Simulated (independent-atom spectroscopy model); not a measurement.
# Electron backscattering and penetration of Cs₂KTbCl₆

Material: Cs₂KTbCl₆, density 3.053 g/cm³ (from a DFT-relaxed cell). Monte Carlo simulation with 6000 electron tracks, free-atom Dirac elastic cross sections and the Joy-Luo stopping power; no straggling, secondaries or channelling.

Beam tilt 45° from the normal.

```csv
beam (keV),backscatter coefficient,mean exit energy / beam energy,depth holding 99 % of tracks (nm),median deposition depth (nm),radius holding 90 % of exits (nm)
3,0.42,0.73,150,40,84
5,0.43,0.74,320,86,190
30,0.47,0.76,5600,1600,3400
```

Run: 1.1 s of CPU time on 1 thread of Intel(R) Xeon(R) Processor @ 2.60GHz (shared host), peak memory 0.87 GiB.
